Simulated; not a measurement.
HfSi₂ (C49 type, space group Cmcm)

```
CELL_PARAMETERS angstrom
      1.82513    -7.17483     0.00000
      1.82513     7.17483     0.00000
      0.00000     0.00000     3.63523
ATOMIC_POSITIONS crystal
  Si 0.94476 0.05524 0.75000
  Si 0.05524 0.94476 0.25000
  Si 0.24986 0.75014 0.75000
  Si 0.75014 0.24986 0.25000
  Hf 0.60474 0.39526 0.75000
  Hf 0.39526 0.60474 0.25000
```

This relaxed cell (volume V₀) is scaled evenly in all directions, its shape held. The atoms relax within the cell's symmetry.

These are PBEsol (plane waves to 420 eV, PAW, scalar-relativistic) values and carry that method's errors. k mesh 13×13×13 (Γ-centred), Fermi-Dirac smearing 0.05 eV. Energies are smeared free energies. Compression counts positive. With the shape held, the modulus is that of even scaling; a crystal free to change shape is softer. HfSi2 is run without spin polarisation. HfSi2 was relaxed with its symmetry unable to fall. Relaxed HfSi2 has the space group of a phase filed in the COD or a table of measured cells, and wasn't matched to it further. Spin-orbit coupling is left out, though Hf is heavy. The zero of ΔE is the relaxed starting cell. The last digit holds for this mesh only.

```
V (Å³/atom)  ΔE (meV/atom)
-----------  -------------
14.916                28.1
15.106                17.6
15.297                 9.7
15.487                 4.2
15.677                 1.0
15.868                 0.0
16.058                 1.0
16.249                 3.9
16.439                 8.6
16.629            withheld
16.820                22.8
```

**Question.** Fit a third-order Birch-Murnaghan form (E₀, V₀, B₀, B₀′ free) to the given rows and predict ΔE at V = 16.629.

**Answer.** Least squares on the 10 given rows: ΔE = E₀ + (9V₀B₀/16)·y²·[2 + (B₀′ − 4)y], y = (V₀/V)^(2/3) − 1, with V₀ = 15.867 Å³/atom, B₀ = 141.6 GPa (160.2 GPa = 1 eV/Å³; the term in eV is multiplied by 1000), B₀′ = 4.34, E₀ = 0.01 meV/atom; root-mean-square residual 0.02 meV/atom. At 16.629 the fit gives 14.9 meV/atom; the calculation gives 14.9 meV/atom, the same to the digits shown. For the pressure the fit gives -6.0 GPa against the computed -6.0 GPa.

(Under strain, the slope of the energy per volume gives the stress and its curvature an elastic modulus.)
